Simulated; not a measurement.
HfO2:
Space group Pnma (No. 62); a = 5.527 Å, b = 3.294 Å, c = 6.453 Å, α = 90.00°, β = 90.00°, γ = 90.00°

```json
[
 {"atom": "Hf", "site": "4c", "symmetry": ".m.", "x": "0.2532", "y": "0.2500", "z": "0.3887"},
 {"atom": "O", "site": "4c", "symmetry": ".m.", "x": "0.0236", "y": "0.2500", "z": "0.6606"},
 {"atom": "O", "site": "4c", "symmetry": ".m.", "x": "0.1403", "y": "0.2500", "z": "0.0746"}
]
```

Relaxed with PBEsol.

Q: Give the optical modes at the zone centre with their infrared activity from DFPT, PBEsol (plane waves, PAW).

A: Transverse frequencies, without the LO–TO term; a row sums one degenerate level.

```tsv
ω (cm⁻¹)	degeneracy	IR ((D/Å)²/amu)	activity	symmetry
83	1	0.00	IR-inactive	Au
108	1	0.00	IR-inactive	B3g
117	1	0.00	IR-inactive	Ag
122	1	0.00	IR-inactive	B1g
129	1	6.58	IR	B1u
167	1	12.72	IR	B3u
173	1	0.00	IR-inactive	Ag
210	1	0.00	IR-inactive	B2g
250	1	0.00	IR-inactive	B2g
265	1	32.49	IR	B1u
269	1	74.65	IR	B2u
308	1	48.61	IR	B3u
310	1	0.00	IR-inactive	Au
357	1	0.00	IR-inactive	Ag
373	1	0.00	IR-inactive	B2g
378	1	21.99	IR	B3u
381	1	0.00	IR-inactive	B1g
409	1	37.89	IR	B1u
414	1	0.00	IR-inactive	B3g
446	1	0.00	IR-inactive	Ag
476	1	0.00	IR-inactive	Au
512	1	1.81	IR	B3u
538	1	8.75	IR	B2u
547	1	0.00	IR-inactive	B2g
560	1	0.00	IR-inactive	B2g
564	1	0.00	IR-inactive	Ag
599	1	0.00	IR-inactive	B1g
601	1	0.00	IR-inactive	B3g
603	1	9.64	IR	B1u
622	1	0.00	IR-inactive	Ag
635	1	1.48	IR	B1u
656	1	0.00	IR-inactive	B2g
690	1	0.10	IR	B3u
```

Q: How high does the top mode go among those that the LO–TO term moves?

A: 612 cm⁻¹ for q along x, 629 cm⁻¹ for q along y, 691 cm⁻¹ for q along z.

The first step of the workflow began from a Materials Project structure, measured or hypothetical; the Crystallography Open Database copy checked does not list it. It is not the phase usual at ambient conditions (space group No. 14, 29). The cell was relaxed with PBEsol under the symmetry of its start; its stability against distortions is not shown here. The run is not spin-polarised. Spin–orbit coupling is left out wherever it is not named.

Potentials: the later of the program's two PAW sets.
